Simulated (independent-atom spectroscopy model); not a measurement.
X-ray reflectivity of WS₂ / PbS / Si

Calculated: specular X-ray reflectivity by Parratt recursion with Névot-Croce roughness and Henke factors; no beam divergence or background; θ is the grazing angle of incidence, not 2θ. Photon energy 6930.3 eV; layers from the top.

```tsv
layer	density (g/cm³)	thickness (nm)	roughness of its top (nm)
WS₂	7.39	44.6	0.61
PbS	7.59	9.08	0.5
Si	2.33	substrate	0.71
```

(θ (°), log₁₀ R): (0.070, -0.01), (0.090, -0.02), (0.110, -0.02), (0.130, -0.02), (0.150, -0.03), (0.170, -0.03), (0.190, -0.04), (0.210, -0.04), (0.230, -0.05), (0.250, -0.06), (0.270, -0.06), (0.290, -0.07), (0.310, -0.08), (0.330, -0.10), (0.350, -0.12), (0.370, -0.14), (0.390, -0.19), (0.410, -0.30), (0.430, -0.51), (0.450, -0.74), (0.470, -0.89), (0.490, -1.02), (0.510, -1.27), (0.530, -1.21), (0.550, -1.39), (0.570, -1.63), (0.590, -1.49), (0.610, -1.60), (0.630, -1.94), (0.650, -1.84), (0.670, -1.73), (0.690, -1.98), (0.710, -2.31), (0.730, -2.05), (0.750, -1.97), (0.770, -2.25), (0.790, -2.62), (0.810, -2.31), (0.830, -2.18), (0.850, -2.42), (0.870, -2.86), (0.890, -2.61), (0.910, -2.41), (0.930, -2.55), (0.950, -2.98), (0.970, -2.93), (0.990, -2.65), (1.010, -2.70), (1.030, -3.06), (1.050, -3.23), (1.070, -2.91), (1.090, -2.85), (1.110, -3.11), (1.130, -3.49), (1.150, -3.20), (1.170, -3.00), (1.190, -3.13), (1.210, -3.59), (1.230, -3.60), (1.250, -3.23)

The reflectivity stays below one half from 0.43° on. Away from its ends the grid shows 10 minima deeper than 0.02 in log₁₀ R, and log₁₀ R is -3.2 at 1.25°.
